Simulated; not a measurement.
In r²SCAN (plane waves, PAW), SnMo2N in the hexagonal phase (P6_3/mmc; Sn on 2d, Mo on 4f, N on 2a) relaxes to a = 3.265 Å, c = 12.874 Å. N has 6 nearest neighbours from 2.12 Å (octahedral). Its formation energy from the elements is -0.016 eV/atom, with no fitted shifts.

Electronic character: metallic (no gap). Gap from r²SCAN with spin–orbit coupling: none (metallic). The magnetic state found is non-magnetic (starting moments vanished).

The bulk modulus is 173 GPa. Bader charges are Sn -0.30, Mo +0.89, N -1.48 e.

The start of the workflow was typed in or built on a structure type; neither database checked (COD, Materials Project) lists it. Whether it is the stable phase at ambient conditions was not checked. The r²SCAN relaxation kept the symmetry of its start; its stability against distortions is not shown here. The workflow began spin-polarised and lost its moments. The references are the lowest solids computed at this level, not always the standard phases (solids in place of the gases). Spin–orbit coupling is left out wherever it is not named.

Potentials: the earlier of the program's two PAW sets. The files were generated under PBE; for other functionals the program regenerates the frozen cores, and for LDA and PBEsol the local potential too.
